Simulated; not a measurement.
AlGaN₂:
```cif
data_AlGaN2
_chemical_formula_sum 'Al1 Ga1 N2'
_space_group_name_H-M_alt 'P3m1'
_space_group_IT_number 156
_space_group_name_Hall 'P 3 -2"'
_cell_length_a 3.11925
_cell_length_b 3.11925
_cell_length_c 5.05310
_cell_angle_alpha 90.000
_cell_angle_beta 90.000
_cell_angle_gamma 120.000
loop_
_atom_site_label
_atom_site_type_symbol
_atom_site_symmetry_multiplicity
_atom_site_Wyckoff_symbol
_atom_site_fract_x
_atom_site_fract_y
_atom_site_fract_z
_atom_site_occupancy
Al1 Al 1 a 0.00000 0.00000 0.99948 1
Ga1 Ga 1 c 0.66667 0.33333 0.49717 1
N1 N 1 c 0.66667 0.33333 0.11287 1
N2 N 1 a 0.00000 0.00000 0.62686 1
```

Relaxed at zero pressure with the unnamed program at the LDA level (PAW).

Problem. The volume is lowered by 9 % and shape and atoms relax at that volume. What pressure results, and how do the axes share the change?

Solution. 23.7 GPa; a -3.0 %, b -3.0 %, c -3.2 %; the energy rises by 65 meV/atom.

Problem. The gap sampled on the k-mesh is 3.09 eV before. And after?

Solution. 3.79 eV.

Problem. Give the new structure.

Solution. 
Space group P3m1 (No. 156); a = b = 3.025 Å, c = 4.891 Å, α = β = 90.00°, γ = 120.00°

```
atom  site  symmetry       x       y       z
----  ----  --------  ------  ------  ------
Al      1a       3m.  0.0000  0.0000  0.0001
Ga      1c       3m.  0.6667  0.3333  0.4969
N       1c       3m.  0.6667  0.3333  0.1123
N       1a       3m.  0.0000  0.0000  0.6271
```

The phase is kept; no other phase was compared at this pressure.

The first step of the workflow began from a Materials Project structure, measured or hypothetical; the Crystallography Open Database copy checked does not list it. With Al and Ga taken as one species the cell has the higher symmetry P6_3mc, so it may be an ordered model of a mixed-site phase. Whether it is the stable phase at ambient conditions was not checked. Symmetry was held in the LDA relaxation; phonons on a q-mesh show no instability. Spin–orbit coupling is left out wherever it is not named.

Potentials: the later of the program's two PAW sets.
